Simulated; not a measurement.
An input:

Input:
```yaml
crystal:
  lattice:
    - [4.6303763837, 0.0, 0.0]
    - [0.0, 4.6303763837, 0.0]
    - [0.0, 0.0, 3.08835666]
  atoms:
    - { symbol: Zn, position: [0.0, 0.0, 0.0] }
    - { symbol: Zn, position: [0.5, 0.5, 0.5] }
    - { symbol: F, position: [0.3032870064, 0.3032870064, 0.0] }
    - { symbol: F, position: [0.1967129936, 0.8032870064, 0.5] }
    - { symbol: F, position: [0.6967129936, 0.6967129936, 0.0] }
    - { symbol: F, position: [0.8032870064, 0.1967129936, 0.5] }
kpoints:
  mp_grid: { grid: [6, 6, 9] }
basis: { xc_grid: 2 }
hamiltonian:
  xc: lda
  pseudopotentials: { kind: paw }
scf:
  occupations: { method: gaussian, width: 0.01 }
relax:
  f_tol: 0.002
  max_steps: 60
  cell: { stress_tol: 0.03 }
output: { eigenvalues: true }
```

Task: How many symmetry operations and irreducible k-points will the run report?

Result: 16 operations, 50 of 324 k-points.

Task: With a cutoff of 420 eV, how many plane waves at Γ?

Result: 1259.

It took roughly 15 core-seconds on shared server cores.

Space group P4_2/mnm (rutile). Symmetry was held in the LDA relaxation.

Potentials: the later of the program's two PAW sets.

The program is a plane-wave DFT code.
